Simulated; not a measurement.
TaS2 (CdI2 type, P-3m1) at seven volumes, plane-wave PAW r²SCAN+D4, shape and atoms relaxed at each. One row is withheld.

```json
[
 {"V (Å³/atom)": "17.950", "P (GPa)": "4.98"},
 {"V (Å³/atom)": "18.542", "P (GPa)": "2.82"},
 {"V (Å³/atom)": "19.134", "P (GPa)": "1.17"},
 {"V (Å³/atom)": "19.725", "P (GPa)": "0.00"},
 {"V (Å³/atom)": "20.317", "P (GPa)": "?"},
 {"V (Å³/atom)": "20.909", "P (GPa)": "-1.29"},
 {"V (Å³/atom)": "21.501", "P (GPa)": "-1.45"}
]
```

**Question.** Fit the shown pressures and predict the withheld one.

**Answer.** Third-order Birch–Murnaghan: P = (3/2)B₀(x^(7/2) − x^(5/2))[1 + (3/4)(B′ − 4)(x − 1)] with x = (V₀/V)^(2/3). Least squares on the six rows gives V₀ = 19.735 Å³/atom, B₀ = 31.24 GPa, B′ = 12.14. At V = 20.317, x = 0.9808 and P = -0.76 GPa. The run itself gave -0.79 GPa.

This is a known high-temperature phase of the composition, computed here at zero pressure and temperature. The cell was relaxed with r²SCAN+D4 under the symmetry of its start; its stability against distortions is not shown here. No spin polarisation was allowed. Spin–orbit coupling is left out wherever it is not named.

Potentials: the earlier of the program's two PAW sets. The files were generated under PBE; for other functionals the program regenerates the frozen cores, and for LDA and PBEsol the local potential too.
